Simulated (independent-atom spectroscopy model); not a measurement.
## CaCd₂As₂: calculated X-ray and electron spectroscopy data

Density 5.741 g/cm³ (from a cell in the Crystallography Open Database); formula mass 415 g/mol; mass fractions Ca 9.7 %, Cd 54.2 %, As 36.1 %.

**X-ray optical constants.** With n = 1 − δ + iβ, δ and β are computed by summing Henke factors over the formula unit; they are rough near edges. The attenuation length counts photoabsorption alone, and no critical angle is given where β exceeds 0.3 δ.

| hν (eV) | δ | β | attenuation length (μm) | critical angle (°) |
| --- | --- | --- | --- | --- |
| 277 | 5.591e-03 | 2.863e-03 | 0.124 | – |
| 924 | 9.484e-04 | 3.844e-04 | 0.278 | – |
| 929.7 | 9.384e-04 | 3.770e-04 | 0.282 | – |
| 1253.6 | 5.050e-04 | 1.404e-04 | 0.561 | 1.82 |
| 1420 | 4.130e-04 | 1.652e-04 | 0.421 | – |
| 2293.2 | 1.837e-04 | 3.484e-05 | 1.23 | 1.10 |
| 2984.3 | 1.067e-04 | 1.321e-05 | 2.50 | 0.837 |
| 4510.8 | 4.888e-05 | 9.474e-06 | 2.31 | 0.566 |
| 11000 | 8.438e-06 | 3.544e-07 | 25.3 | 0.235 |
| 15900 | 4.107e-06 | 1.856e-07 | 33.4 | 0.164 |

The total electron density is 1.52 per Å³.

**Core-loss edges.** Simulated for a thin specimen: atoms × partial cross section (first Born approximation, Dirac-Hartree-Slater continuum), single scattering, no white lines or giant resonances. Listed are K, p, d and f edges from 35 to 3200 eV; where a pair is split by more than 0.35 of the window only the lower edge is given, and overlap of windows is ignored.

Conditions: 300 keV beam, collection semi-angle 10 mrad, window 100 eV.

| edge (eV) | assignment | relative intensity | cross section (b) |
| --- | --- | --- | --- |
| 42 | As M4,5 | 100.0 | 160000 |
| 64 | Cd N2,3 | 20.2 | 32400 |
| 141 | As M2,3 | 5.5 | 8810 |
| 346 | Ca L2,3 | 3.3 | 10500 |
| 405 | Cd M4,5 | 6.4 | 10300 |
| 618 | Cd M2,3 | 0.73 | 1170 |
| 1324 | As L3 | 0.21 | 331 |

**Photoelectron survey.** Simulated without chemical shifts from Dirac-Slater cross sections, dipole angular factors and TPP-2M paths; analyser transmission is flat. The TPP-2M gap parameter is set to 0, which shortens the paths if the solid is an insulator. Listed are full shells bound by more than 14 eV, with kinetic energy above 150 eV and area above 1 % of the strongest (a doublet is listed only if both partners pass the cuts on binding and kinetic energy, and then whole if its stronger partner passes 1 %); Auger lines and the 2s levels of N, O and F are left out, and shallow levels are bands in real solids.

Conditions: photon energy 1486.7 eV, 90° between source and analyser.

| binding energy (eV) | assignment | relative intensity |
| --- | --- | --- |
| 25.4 | Ca 3p | 2.7 |
| 41.7 | As 3d | 18.6 |
| 44.3 | Ca 3s | 2.1 |
| 63.9 | Cd 4p | 25.7 |
| 109.8 | Cd 4s | 8.1 |
| 141.2 | As 3p3/2 | 28.8 |
| 146.2 | As 3p1/2 | 14.9 |
| 204.7 | As 3s | 14.8 |
| 346.2 | Ca 2p3/2 | 14.9 |
| 349.7 | Ca 2p1/2 | 7.6 |
| 405.2 | Cd 3d5/2 | 100.0 |
| 411.9 | Cd 3d3/2 | 68.9 |
| 438.4 | Ca 2s | 12.5 |
| 618.4 | Cd 3p3/2 | 66.5 |
| 652.6 | Cd 3p1/2 | 31.8 |
| 772.0 | Cd 3s | 22.5 |
